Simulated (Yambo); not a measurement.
Yambo run on a free-standing MoTe2 monolayer (symmetry P-6m2, slab cell 16.6 Å high). The wavefunctions come from this Quantum ESPRESSO step (PBE, PseudoDojo stringent norm-conserving files, scalar-relativistic):

```
&CONTROL
  calculation = 'nscf'
  pseudo_dir = './pseudo'
  outdir = './out'
/
&SYSTEM
  ibrav = 0
  nat = 3
  ntyp = 2
  ecutwfc = 106.6
  ecutrho = 426.4
  occupations = 'fixed'
  force_symmorphic = .true.
  nbnd = 139
  assume_isolated = '2D'
/
&ELECTRONS
  conv_thr = 3.0000000000000004e-09
  diago_full_acc = .true.
  diago_thr_init = 1e-08
/
ATOMIC_SPECIES
Mo 95.9500 Mo.upf
Te 127.6000 Te.upf
CELL_PARAMETERS angstrom
  3.491928075065   0.000000000000   0.000000000000
 -1.745964037533   3.024098421195   0.000000000000
  0.000000000000   0.000000000000  16.600000000000
ATOMIC_POSITIONS crystal
Mo   0.000000000000   0.000000000000   0.000000000000
Te   0.666666666667   0.333333333333   0.108548873700
Te   0.666666666667   0.333333333333  -0.108548873700
K_POINTS automatic
6 6 1 0 0 0
```

Yambo input:

```
rim_cut
gw0
dyson
el_el_corr
HF_and_locXC
ppa
em1d
rim_w
RandQpts= 1000000
RandGvec= 2 Ry
CUTGeo= "slab z"
EXXRLvcs= 106.6 Ry
VXCRLvcs= 426.4 Ry
Chimod= "HARTREE"
% BndsRnXp
 10 | 138 |
%
NGsBlkXp= 8 Ry
% LongDrXp
 1.0 | 1.0 | 0.0 |
%
RandGvecW= 1000 mRy
PPAPntXp= 27.2114 eV
% GbndRnge
 1 | 138 |
%
GTermKind= "BG"
DysSolver= "n"
ExtendOut
% QPkrange
 1 | 1 | 31 | 32 |
 4 | 4 | 31 | 32 |
 7 | 7 | 31 | 32 |
%
```

k points by index: 1 = Γ, 4 = M, 7 = K.

Resulting energies as the program prints them:

```
#    K-point    Band    Eo [eV]    E [eV]    E-Eo [eV]    Vxc [eV]    Vnlxc [eV]    Sc|Eo [eV]    Sc|E [eV]    dSc/dw|Eo [eV]    Re(Z)    Im(Z)
#
    1    31    -0.563155    -0.663235    -0.100080    -15.05194    -15.95871    0.768988    0.806685    -10.22207    0.726906    -0.003914
    1    32    3.264844    3.754279    0.489435    -15.06906    -10.92189    -3.481851    -3.657738    -9.770171    0.735787    -0.004122
    4    31    -0.208285    -0.479566    -0.271281    -14.14297    -15.38072    0.872525    0.966469    -9.412657    0.742972    -0.003907
    4    32    1.523985    2.166310    0.642325    -17.72058    -13.37873    -3.445119    -3.699518    -10.77066    0.716405    -0.003985
    7    31    0.000000    -0.003706    -0.003706    -15.83234    -16.09913    0.261596    0.263086    -10.33443    0.724731    -0.003852
    7    32    1.199216    1.804873    0.605657    -17.03516    -12.89640    -3.295271    -3.533103    -10.67872    0.718144    -0.003995
```
(The two width columns are left out.) Convergence of these settings isn't established.

Spin-orbit coupling is not included.

Geometry relaxed with PBEsol.
